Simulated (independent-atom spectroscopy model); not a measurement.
X-ray reflectivity of GaN / SiC

Model calculation of the specular X-ray reflectivity by Parratt recursion with Névot-Croce roughness and Henke factors; no beam divergence or background; θ is the grazing angle of incidence, not 2θ. Photon energy 17479.3 eV; layers from the top.

| layer | density (g/cm³) | thickness (nm) | roughness of its top (nm) |
| --- | --- | --- | --- |
| GaN | 5.65 | 25.8 | 0.37 |
| SiC | 3.21 | substrate | 0.12 |

```csv
θ (°),log₁₀ R
0.07,-0.02
0.09,-0.03
0.11,-0.04
0.13,-0.06
0.15,-0.18
0.17,-1.18
0.19,-0.98
0.21,-1.60
0.23,-1.79
0.25,-1.64
0.27,-2.18
0.29,-2.44
0.31,-2.12
0.33,-2.38
0.35,-3.04
0.37,-2.64
0.39,-2.58
0.41,-3.05
0.43,-3.35
0.45,-2.92
0.47,-3.01
0.49,-3.64
0.51,-3.52
0.53,-3.20
0.55,-3.41
0.57,-4.12
0.59,-3.69
0.61,-3.48
0.63,-3.79
0.65,-4.47
0.67,-3.87
0.69,-3.74
0.71,-4.16
0.73,-4.71
0.75,-4.06
0.77,-4.00
0.79,-4.52
0.81,-4.87
0.83,-4.24
0.85,-4.25
```

The reflectivity stays below one half from 0.17° on. Away from its ends the grid shows 10 minima deeper than 0.02 in log₁₀ R, and log₁₀ R is -4.2 at 0.85°. Above the critical angle this step would barely resolve the fastest fringes.
